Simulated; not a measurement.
Input:

Input:
```yaml
crystal:
  lattice:
    - [3.7549152004, 0.0, 0.0]
    - [-1.8774576002, 3.2518519526, 0.0]
    - [0.0, 0.0, 9.3038917353]
  atoms:
    - { symbol: Cl, position: [0.3333333333, 0.6666666667, 0.8351012584], spin: 0.0 }
    - { symbol: Cl, position: [0.6666666667, 0.3333333333, 0.1648987416], spin: 0.0 }
    - { symbol: Gd, position: [0.3333333333, 0.6666666667, 0.3528294429], spin: 7.12 }
    - { symbol: Gd, position: [0.6666666667, 0.3333333333, 0.6471705571], spin: 7.12 }
    - { symbol: C, position: [0.0, 0.0, 0.5], spin: -0.21 }
kpoints:
  mp_grid: { grid: [9, 9, 3] }
hamiltonian:
  xc: r2scan
  dispersion: d4
  pseudopotentials: { kind: paw }
magnetization: { spin_polarized: true }
scf:
  occupations: { method: gaussian, width: 0.02 }
checkpoint: { read: static.run }
output: { write_density: true, elf: true, volumetric_format: npy }
basis: { fft_grid_basis: typed }
```

Output (shortened):

```
Pseudopotential: Cl, paw, valence charge 7
Pseudopotential: Gd, paw, valence charge 18
Pseudopotential: C, paw, valence charge 4
Functional definition: r2SCAN
Crystal: 5 atoms, lattice volume = 113.605 Å³
Basis set: ecut = 500 eV, 2853 PW (Γ), exchange–correlation on 120×120×288 points (64 copies of the dense FFT grid, shifted against one another)
Bands: 42, of which v1, the nominal top of the filled ones, is band 27 counted from 1 (26 counted from 0)
Symmetry: 12 space group operations
Space group: P-3m1 (ITA 164), of the structure as read, at distance tolerance 4.8e-5 Å
k-points: 31 of 243
Stability of the state it starts from, as read at its close in the collinear treatment (another_mixer)
Starting moments: Σ|m| = 14.45 μB on 3 of 5 sites; this step starts from the density that it was given
iter 1 solved again at ethr=1.51e-7 eV; its pass at ethr=3.10e-3 eV (dr2=8.15e-5 eV) is discarded
SCF iter   1: F=—  HF=-21120.211586 eV  |F-HF|=—  |Δ(HF+E_count)|=         —  Δρ=6.37e-7 (↑6.37e-7 ↓5.53e-7)  dr2=1.57e-9  dr2_τ=7.43e-11  dr2_m=2.70e-11  M=14.000 μB ∫|m|=14.466 μB  β_m=1.20  ethr=1.51e-7  ⟨swp⟩=4.0  Hψ=18437  notcnv=0
preconditioner: auto → Resta (q_TF=auto, 2.410 Å⁻¹)
spin=Collinear: Resta preconditioning applied to the charge; magnetization (m = ρ↑ − ρ↓) channel mixes plain (no charge-response kernel on spin).
SCF iter   2: F=-21120.211586 eV  HF=-21120.211586 eV  |F-HF|=4.00e-10  |Δ(HF+E_count)|=   7.15e-8  Δρ=3.46e-7 (↑3.46e-7 ↓2.92e-7)  dr2=5.11e-10  dr2_τ=8.74e-11  dr2_m=2.32e-11  M=14.000 μB ∫|m|=14.466 μB  ethr=2.91e-12  ⟨swp⟩=7.7  Hψ=10313  notcnv=0
SCF 1 converged in 2 iterations: F = -21120.211586 eV  dr2 = 5.11e-10
Stability not checked (another_mixer)
SCF converged after 2 iterations
Magnetization: 14.0000 μB (34.0000 up, 20.0000 down)
Absolute magnetization: 14.4658 μB (∫|ρ↑−ρ↓|, with the PAW one-centre terms)
Spin contamination: 0.0477 ħ² per cell (⟨S²⟩ above its minimum at these occupations)
Per-site moments (μB) at R_I (Å): [(-0.01808324409311542, 1.1488700773923355), (-0.018083244093113977, 1.1488700773923357), (6.947042011536187, 1.0576958559361702), (6.947042011536185, 1.0576958559361704), (-0.1832434982110583, 1.0576958559361702)]
Free energy (F): -21120.211586 eV
Harris-Foulkes:  -21120.211586 eV  (|F-HF|=4.00e-10)
Internal energy: -21120.211586 eV  (E = F + TS)
E sigma→0 (E₀):  -21120.211586 eV
Fermi energy:    8.848654 eV
--- Per-component energies (eV) ---
  E_band       = -156.647351
  E_kinetic    = 1216.995858
  E_local      = -6638.358318  (includes V_loc(G=0)·N_el)
  E_nonlocal   = 651.012596
  E_hartree    = 2827.814304
  E_xc         = -709.885813
  E_vxc        = -903.810966  (∫ρ·V_xc dr)
  E_paw        = -14368.689320  (= ΣΔE_a)
  E_vpaw       = -185.708824  (= ΣTr[D̂ρ^β])
  E_aug_tail   = 0.000075  (compensation charges beyond the density's cutoff)
  E_vtau       = 47.593915  (kinetic-family band-sum trace: ∫τ·v_τ [+ j·A + Jᵃ·Aᵃ] dr)
  E_ewald      = -4099.013231
  E_disp       = -0.468801  (pairwise vdW)
  E_core_change = 0.381063  (= ΣΔE_core)
  E_smearing   =  0.000000  (= −TS)
  E_closure    =  0.000000  (closes the sum)
  Σ components = -21120.211586   (vs F -21120.211586, Δ=0.00e0)
  [band-id]    e_kinetic+e_local+e_nonlocal+2·e_hartree+e_vxc+e_vpaw+e_augmentation_tail+e_vtau = -156.647055   (vs E_band -156.647351, Δ=2.96e-4)
--- Band table (eV; the first three rows and the last of 62) ---
  k-point 0 ↑: bands = ["-37.1215", "-37.0742", "-14.2359", "-13.7846", "-13.7187", "-13.7187", "-13.6537", "-13.6537", "-7.7352", "-7.5213", "-0.0677", "3.6949", "4.1235", "4.3111", "4.3111", "4.3385", "4.3385", "4.4592", "4.4857", "4.5074", "4.5074", …
  k-point 1 ↑: bands = ["-37.1215", "-37.0742", "-14.2350", "-13.7858", "-13.7187", "-13.7187", "-13.6537", "-13.6537", "-7.7028", "-7.5549", "-0.0526", "3.5215", "4.1505", "4.3035", "4.3035", "4.3489", "4.3489", "4.4521", "4.4597", "4.5078", "4.5078", …
  k-point 2 ↑: bands = ["-37.1171", "-37.0723", "-14.2120", "-13.8440", "-13.7367", "-13.7200", "-13.7008", "-13.6585", "-7.6952", "-7.5009", "-0.0046", "3.6854", "4.1750", "4.2858", "4.3018", "4.3186", "4.3386", "4.4572", "4.4669", "4.5043", "4.5144", …
  k-point 30 ↓: bands = ["-33.4073", "-33.4073", "-11.6801", "-11.6801", "-11.6539", "-11.3515", "-11.2191", "-11.2191", "-7.2801", "-7.2801", "0.4355", "3.9902", "4.2319", "4.2319", "4.2482", "4.8260", "4.8260", "7.7934", "7.7934", "8.2770", "11.2350", …
```

Cost: around 18 core-seconds (rough) on shared cores.

The workflow started from an entry of the Crystallography Open Database (COD). Whether it is the stable phase at ambient conditions was not checked. The r²SCAN+D4 relaxation kept the symmetry of its start; whether a distortion lowers the energy is not shown. The final state is ferromagnetic, chosen from 2 collinear starts compared on coarse meshes (ties went to the first, and starts can fall back to one state), not a proven ground state. The 4f shell is in the valence, and the state reached may lie above the lowest one. Other orbital occupations within this spin state were not tried. No Hubbard U is applied. Spin–orbit coupling is left out wherever it is not named.

Potentials: the later of the program's two PAW sets.

The program is a plane-wave DFT code.
